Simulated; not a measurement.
The computed numbers are results of r²SCAN, scalar-relativistic (no spin polarisation) in a plane-wave PAW code at 600 eV, Γ-centred 10×10×10 mesh, 0.05 eV Gaussian smearing; PAW files: the program's generated set soft_2.

The calculation on XP, where X is one element, gave:

```yaml
Space_group: Fm-3m (No. 225)
Conventional_cell: a = 6.313 Å, b = 6.313 Å, c = 6.313 Å, α = 90.00°, β = 90.00°, γ = 90.00°
Volume: 31.45 Å³/atom
Band_gap: 0.39 eV
Smallest_direct_gap: 0.51 eV
Bader_charges: X 1.89; P -1.89 e
f_electrons_orthogonalised_atomic_orbitals: X 0.43
Formation_energy_from_the_elements_0_K_uncorrected: -1.75 eV/atom
Bulk_modulus_Birch–Murnaghan: 70 GPa
Pressure_derivative_B0′: 4.1
Shear_modulus_Hill: 44 GPa
Young's_modulus: 110 GPa
Poisson's_ratio: 0.24
Elastically_stable: yes
```

Sites: X on 4b, P on 4a.

**Question.** Which element is X?
A. Th
B. Pa
C. Ac
D. Fr

**Answer.** C. X is Ac, so the compound is AcP.

The structure was built from a prototype; whether the compound forms in it isn't claimed.

For elements this heavy, spin–orbit coupling would shift levels and gaps; it isn't included here.

Wall-clock times with 2 atoms in the input, where recorded: r2SCAN single point (6 runs), 4.1 to 16 s each; r2SCAN elastic-constant run, 40 s. They ran on 2 threads of Intel Xeon Platinum 8488C (Sapphire Rapids). This isn't a like-for-like benchmark. The hosts were shared, and the program was a development build.
